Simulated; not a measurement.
TePb:
```yaml
crystal:
  lattice:
    - [0.00000, 3.66782, 3.66782]
    - [3.66782, 0.00000, 3.66782]
    - [3.66782, 3.66782, 0.00000]
  atoms:
    - { symbol: Pb, position: [0.00000, 0.00000, 0.00000] }
    - { symbol: Te, position: [0.25000, 0.25000, 0.25000] }
```

PBE (plane waves, PAW) gives a gap of 0.64 eV without spin–orbit coupling, maximum at W, minimum at X.

Task: What happens when spin–orbit coupling is switched on?

Result: About 0.29 eV is left on the mesh and path.

Space group F-43m (zinc blende). The start of the workflow was typed in or built on a structure type; neither database checked (COD, Materials Project) lists it. It is not the phase usual at ambient conditions (space group No. 225). The cell was relaxed with PBE under the symmetry of its start; its stability against distortions is not shown here.

Potentials: the earlier of the program's two PAW sets.
